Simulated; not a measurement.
Phonons of a relaxed structure of W by density-functional perturbation theory (low response-accuracy setting, no LO–TO term) at Γ and zone-boundary points with q components 0 or ½ of the primitive reciprocal vectors. All values below come from r2SCAN (plane waves to 500 eV, PAW, scalar-relativistic). Γ-centred k-mesh 22×22×22, Fermi–Dirac smearing 0.05 eV. The values are rounded to 5 cm⁻¹; in metals and narrow-gap cells they move by 10 % and more with mesh and smearing.

```yaml
crystal:
  lattice:
    - [-1.58492, 1.58492, 1.58492]
    - [1.58492, -1.58492, 1.58492]
    - [1.58492, 1.58492, -1.58492]
  atoms:
    - { symbol: W, position: [0.00000, 0.00000, 0.00000] }
```

Space group Im-3m (No. 229), bcc (W type).

```
q            wavenumbers (cm⁻¹; i marks imaginary)
-----------  -------------------------------------
Γ                                           0 (×3)
N (½, 0, 0)                          120, 155, 225
H (½, ½, ½)                               175 (×3)
```

No instability shows at these points (nothing beyond 15i cm⁻¹, the threshold used here). Other wavevectors were not sampled, so this does not prove stability.

No spin polarisation in the result.
